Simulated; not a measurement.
NbB2:
```xyz
3
Lattice="3.0729 0.0000 0.0000 -1.5365 2.6612 0.0000 0.0000 0.0000 3.2785" Properties=species:S:1:pos:R:3 pbc="T T T"
Nb     0.0000     0.0000     0.0000
B      0.0000     1.7741     1.6393
B      1.5365     0.8871     1.6393
```

Relaxed with LDA. Special points in fractions of this cell's reciprocal vectors: Γ (0.000, 0.000, 0.000); M (0.500, 0.000, 0.000); K (0.333, 0.333, 0.000); A (0.000, 0.000, 0.500); L (0.500, 0.000, 0.500); H (0.333, 0.333, 0.500).

Q: List the band energies nearest the Fermi level at these points for DFT-LDA with PAW potentials.

A: In eV from the Fermi level; about four levels below and three above (degenerate sets whole), none deeper than 8.9 eV; points with the same levels are listed once.

```
k                    below                above
-  -----------------------  -------------------
Γ  -4.46 -4.46 -4.42 -3.15  1.31 1.31 3.21 3.21
M        -5.34 -4.60 -4.33       0.35 1.74 2.65
K        -8.66 -3.88 -3.88       0.02 0.02 1.08
A  -1.85 -1.85 -1.22 -1.22       0.69 4.23 7.76
L  -8.16 -6.43 -5.96 -3.38       2.25 3.05 3.74
H        -6.23 -4.38 -4.38       2.32 4.88 4.88
```

Space group P6/mmm. The workflow started from a Materials Project entry (that database holds measured and hypothetical structures alike); the Crystallography Open Database files this formula in space group No. 191, but the cells were not matched. Its standing as an ambient phase is unchecked. The cell was relaxed with LDA under the symmetry of its start; whether a distortion lowers the energy is not shown. The run is not spin-polarised. Spin–orbit coupling is left out wherever it is not named.

Potentials: the later of the program's two PAW sets.
